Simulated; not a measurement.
Question: AlRu (CsCl type, Pm-3m) is relaxed with the unnamed program at the PBE level (PAW). What lattice parameters of the conventional cell result?

Answer: a = 3.004 Å.

The cell was relaxed with PBE under the symmetry of its start. The run is not spin-polarised.

Potentials: the later of the program's two PAW sets.
